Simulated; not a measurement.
# NaAcO2 (NaFeO2-type structure)

Level of theory: DFT, PBE, scalar-relativistic, no spin polarisation; plane waves to 600 eV with PAW datasets, 8×8×8 k-mesh, Gaussian smearing of 0.05 eV. The datasets are the program's generated set soft_2.

```yaml
crystal:
  lattice:
    - [1.90999, 1.10274, 5.69527]
    - [-1.90999, 1.10274, 5.69527]
    - [0.00000, -2.20547, 5.69527]
  atoms:
    - { symbol: Na, position: [0.50000, 0.50000, 0.50000] }
    - { symbol: Ac, position: [0.00000, 0.00000, 0.00000] }
    - { symbol: O, position: [0.26007, 0.26007, 0.26007] }
    - { symbol: O, position: [0.73993, 0.73993, 0.73993] }
```

The structure was built from a prototype; whether the compound forms in it isn't claimed.

The cell is relaxed to zero pressure at this level.

Elastic constants come from the stress of slightly strained cells with relaxed atoms, in GPa, Voigt order xx, yy, zz, yz, xz, xy in the Cartesian frame of the vectors above.

```
147.2  57.3  25.1 -18.4   0.0   0.0
 57.3 147.2  25.1  18.4   0.0   0.0
 25.1  25.1  61.2   0.0   0.0   0.0
-18.4  18.4   0.0  17.4   0.0   0.0
  0.0   0.0   0.0   0.0  17.4 -18.4
  0.0   0.0   0.0   0.0 -18.4  44.9
```

Q: Is the crystal mechanically stable, and what are its polycrystalline moduli?

A: Stable against homogeneous strain: the smallest eigenvalue of the tensor is 8.2 GPa. Hill averages: K = 57 GPa, G = 24 GPa, E = 64 GPa, ν = 0.31.

The equation of state, an independent route, gives B0 = 49 GPa; its match is the Reuss value, 50 GPa, which holds for uniform pressure.

 Scalar-relativistic only: spin–orbit splittings of the heavy atoms' levels are missing.

Wall times with 4 atoms in the input, where recorded: PBE fixed-volume relaxation (7 runs), 16 to 21 s each; PBE single point, 19 s; PBE elastic-constant run, 2.5 min. They ran on 2 threads (processor not recorded). The times give a sense of scale, and aren't a controlled comparison. The program was a development build.
